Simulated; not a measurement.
HgTe:
```xyz
6
Lattice="4.7402 0.0000 0.0000 -2.3701 4.1051 0.0000 0.0000 0.0000 10.4029" Properties=species:S:1:pos:R:3 pbc="T T T"
Hg     1.6228     2.8108     0.0000
Hg     1.4946     0.0000     6.9353
Hg    -0.7473     1.2944     3.4676
Te     1.2127     2.1004     5.2014
Te     2.3149     0.0000     1.7338
Te    -1.1575     2.0048     8.6691
```

Relaxed with PBE. Special points in fractions of this cell's reciprocal vectors: Γ (0.000, 0.000, 0.000); M (0.500, 0.000, 0.000); K (0.333, 0.333, 0.000); A (0.000, 0.000, 0.500); L (0.500, 0.000, 0.500); H (0.333, 0.333, 0.500).

Q: List the band energies nearest the valence-band maximum at these points for the unnamed program at the PBE level (PAW).

A: In eV from the valence-band maximum; about four levels below and three above (degenerate sets whole), none deeper than 8.9 eV; points with the same levels are listed once.

| k | below | above |
|---|---|---|
| Γ | -1.21 -1.21 -0.19 -0.19 -0.13 | 0.63 2.13 2.13 |
| M | -1.92 -1.23 -1.00 -0.81 | 0.89 1.62 1.83 |
| K | -2.50 -2.50 -1.23 -0.90 -0.90 | 0.95 1.68 1.68 |
| A | -1.26 -1.26 -1.26 -0.28 -0.28 0.00 | 1.43 1.43 2.17 |
| L | -1.94 -1.83 -0.99 -0.69 | 1.06 1.65 2.46 |
| H | -2.10 -2.10 -1.87 -0.81 | 1.81 2.18 2.18 |

Space group P3_221. The workflow started from a Materials Project entry (that database holds measured and hypothetical structures alike); the Crystallography Open Database copy checked does not list it. It is not the phase usual at ambient conditions (space group No. 216). The PBE relaxation kept the symmetry of its start; of distortions, only those at the zone centre were tested. Spin–orbit coupling is left out wherever it is not named.

Potentials: the later of the program's two PAW sets.
